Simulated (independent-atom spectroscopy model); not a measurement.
## Nd₂C₃: calculated X-ray and electron spectroscopy data

Density 6.759 g/cm³ (from a DFT-relaxed cell); formula mass 325 g/mol; mass fractions Nd 88.9 %, C 11.1 %.

**Electron mean free paths.** Computed with TPP-2M (inelastic) and free-atom Dirac partial waves (elastic, transport); the effective attenuation length for overlayers is L = λ(1 − 0.738 ω) with albedo ω = λ/(λ + λ_tr). The TPP-2M gap parameter is set to 0, which shortens the paths if the solid is an insulator. Both formulas are extrapolated above 2 keV.

TPP-2M valence count per formula unit: 30; free-electron plasmon energy 22.8 eV.

| energy (eV) | inelastic λ (nm) | elastic (nm) | transport (nm) | albedo | attenuation length (nm) |
| --- | --- | --- | --- | --- | --- |
| 500 | 1.10 | 0.606 | 2.82 | 0.281 | 0.875 |
| 653 | 1.33 | 0.702 | 3.60 | 0.270 | 1.07 |
| 1400 | 2.35 | 1.09 | 8.21 | 0.223 | 1.97 |
| 2000 | 3.11 | 1.35 | 12.7 | 0.197 | 2.66 |
| 2630 | 3.87 | 1.59 | 18.2 | 0.175 | 3.37 |
| 3000 | 4.31 | 1.72 | 21.6 | 0.166 | 3.78 |
| 8000 | 9.70 | 3.20 | 87.4 | 0.100 | 8.98 |
| 10000 | 11.7 | 3.69 | 121 | 0.088 | 10.9 |

**Photon attenuation.** Mixture-rule values, computed from tabulated elemental coefficients (Elam et al. 2002): photoabsorption, coherent and incoherent scattering.

```tsv
hν (keV)	μ/ρ (cm²/g)	half-value layer (mm)	photo (%)	coherent (%)	incoherent (%)
4.84	297.7	0.00345	98.2	1.7	0.0
8.048	358.9	0.00286	99.0	1.0	0.0
10	204.7	0.00501	98.5	1.4	0.0
17.48	46.90	0.0219	96.4	3.4	0.2
29.3	11.83	0.0867	92.2	7.0	0.9
40	5.188	0.198	87.9	10.0	2.1
115	1.676	0.612	88.0	5.4	6.6
122.1	1.438	0.713	86.7	5.7	7.6
200	0.4444	2.31	70.1	7.6	22.3
511	0.1037	9.89	24.6	5.5	69.9
```

**X-ray fluorescence.** Simulated primary fluorescence of a thick homogeneous sample (Sherman equation, xraylib cascade cross sections); no secondary enhancement or detector response. Only a fixed set of main lines is modelled (Kα, Kβ; from Sc Lℓ, Lη, Lα, Lβ1-4,6,15, Lγ1-3; from Gd Mα and Mβ, which are rough), and Siegbahn partners within 80 eV are merged at their weighted mean. Lines under 1 keV or 0.3 % are left out.

Conditions: 40 keV photons, incidence 60°, take-off 40° from the surface.

```tsv
energy (keV)	assignment	relative intensity	depth (μm)
4.633	Nd Lℓ	2.9	2.8
5.146	Nd Lη	1.6	3.7
5.228	Nd Lα1,2	100.0	3.8
5.722	Nd Lβ1	78.4	4.8
5.723	Nd Lβ4	25.3	4.8
5.829	Nd Lβ3	39.5	5.0
5.893	Nd Lβ6	1.2	5.2
6.090	Nd Lβ2,15	24.1	5.6
6.604	Nd Lγ1	7.0	2.5
6.894	Nd Lγ2,3	6.4	2.1
```

The depth is the 1/e sampling depth of each line in this geometry.
